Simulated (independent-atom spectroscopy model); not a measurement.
Ion backscattering of Mo₂Rh

Material: Mo₂Rh, density 10.651 g/cm³ (from a DFT-relaxed cell). Simulated ion backscattering from a thin film (Rutherford cross sections with L'Ecuyer screening, mean atomic weights, no energy loss or resonances); ideal resolution, and atoms about as light as the ion give no peak.

Conditions: 1 MeV ⁴He ions, scattering angle 170°.

```tsv
energy (keV)	assignment	relative intensity	kinematic factor	cross section (b/sr)
847	Mo	100.0	0.8473	9.11
857	Rh	57.3	0.8569	10.5
```

Problem. How do the shares of the listed intensity compare with the atomic fractions?

Solution. Mo: 63.6 % of the intensity, 66.7 % of the atoms; Rh: 36.4 % of the intensity, 33.3 % of the atoms. The Rutherford cross section grows roughly as Z².
